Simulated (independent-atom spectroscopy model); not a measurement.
Simulated ion backscattering from a thin film (Rutherford cross sections with L'Ecuyer screening, mean atomic weights, no energy loss or resonances); ideal resolution, and atoms about as light as the ion give no peak. Conditions: 2 MeV ⁴He ions, scattering angle 120°.

Q: Which composition gives this spectrum?

| energy (keV) | relative intensity |
| --- | --- |
| 269 | 0.42 |
| 927 | 17.8 |
| 1629 | 43.5 |
| 1655 | 46.7 |
| 1820 | 100.0 |

In this model the signal per atom, relative to the largest, is 0.00208 for the peak at 269, 0.0222 for the peak at 927, 0.290 for the peak at 1629, 0.312 for the peak at 1655, 1.00 for the peak at 1820.

A. Li₄Cu₃Ni₃Te₂O₁₆
B. Li₂Cu₂Ni₃Te₂O₇
C. Li₂Cu₆Ni₅Te₂O₁₅
D. Li₂Cu₅Ni₃Te₄O₃₂

A: A. Assignments: 269 Li, 927 O, 1629 Ni, 1655 Cu, 1820 Te. Intensity over signal per atom gives Li 0.42/0.00208 ≈ 200, O 17.8/0.0222 ≈ 800, Ni 43.5/0.290 ≈ 150, Cu 46.7/0.312 ≈ 150, Te 100.0/1.00 ≈ 100, in the ratio 4 : 16 : 3 : 3 : 2.
